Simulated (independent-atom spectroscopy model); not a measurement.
## X-ray reflectivity of TaN / SiC

Model calculation of the specular X-ray reflectivity by Parratt recursion with Névot-Croce roughness and Henke factors; no beam divergence or background; θ is the grazing angle of incidence, not 2θ. Photon energy 8047.8 eV; layers from the top.

| layer | density (g/cm³) | thickness (nm) | roughness of its top (nm) |
| --- | --- | --- | --- |
| TaN | 12.54 | 6.01 | 0.64 |
| SiC | 3.21 | substrate | 0.87 |

| θ (°) | log₁₀ R |
| --- | --- |
| 0.1 | -0.02 |
| 0.15 | -0.02 |
| 0.2 | -0.04 |
| 0.25 | -0.05 |
| 0.3 | -0.14 |
| 0.35 | -0.22 |
| 0.4 | -0.33 |
| 0.45 | -0.46 |
| 0.5 | -0.63 |
| 0.55 | -0.84 |
| 0.6 | -1.09 |
| 0.65 | -1.38 |
| 0.7 | -1.72 |
| 0.75 | -2.13 |
| 0.8 | -2.60 |
| 0.85 | -3.02 |
| 0.9 | -3.06 |
| 0.95 | -2.91 |
| 1 | -2.82 |
| 1.05 | -2.80 |
| 1.1 | -2.83 |
| 1.15 | -2.91 |
| 1.2 | -3.03 |
| 1.25 | -3.18 |
| 1.3 | -3.37 |
| 1.35 | -3.59 |
| 1.4 | -3.84 |
| 1.45 | -4.10 |
| 1.5 | -4.32 |
| 1.55 | -4.44 |
| 1.6 | -4.48 |
| 1.65 | -4.48 |
| 1.7 | -4.49 |
| 1.75 | -4.52 |
| 1.8 | -4.59 |
| 1.85 | -4.68 |
| 1.9 | -4.79 |
| 1.95 | -4.93 |
| 2 | -5.09 |
| 2.05 | -5.26 |

The reflectivity stays below one half from 0.4° on. Away from its ends the grid shows 1 minimum deeper than 0.02 in log₁₀ R, and log₁₀ R is -5.3 at 2.05°.
